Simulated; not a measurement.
Mo₂Cl₂N:
```yaml
crystal:
  lattice:
    - [2.96446, 0.00000, 0.00000]
    - [-1.48223, 2.56730, 0.00000]
    - [0.00000, 0.00000, 39.00000]
  atoms:
    - { symbol: Cl, position: [0.33333, 0.66667, 0.41805] }
    - { symbol: Mo, position: [0.66667, 0.33333, 0.46446] }
    - { symbol: N, position: [0.00000, 0.00000, 0.50000] }
    - { symbol: Mo, position: [0.33333, 0.66667, 0.53554] }
    - { symbol: Cl, position: [0.66667, 0.33333, 0.58195] }
```
Free-standing layer in the xy plane with vacuum along z and no interaction between images.

Relaxed with r²SCAN+D4. Special points in fractions of this cell's reciprocal vectors: Γ (0.000, 0.000, 0.000); M (0.500, 0.000, 0.000); K (0.333, 0.333, 0.000).

Q: List the band energies nearest the Fermi level at these points for the unnamed program at the r²SCAN+D4 with spin–orbit coupling level (PAW).

A: In eV from the Fermi level; about four levels below and three above (degenerate sets whole), none deeper than 8.9 eV; points with the same levels are listed once.

```json
[
 {"k": "Γ", "below": "-0.32 -0.32 -0.26 -0.26", "above": "0.63 0.63 0.71 0.71"},
 {"k": "M", "below": "-3.64 -3.64 -1.91 -1.91", "above": "1.14 1.14 1.29 1.29"},
 {"k": "K", "below": "-0.35 -0.35 -0.24 -0.24", "above": "0.91 0.91 0.92 0.92"}
]
```

Space group P-3m1 (M2XT2 MXene (fcc sites)-type). The layer was typed in or built on a layer type; whether it exists free-standing was not checked. Symmetry was held in the r²SCAN+D4 relaxation; its stability against distortions is not shown here. The workflow began spin-polarised and lost its moments.

Potentials: the later of the program's two PAW sets.
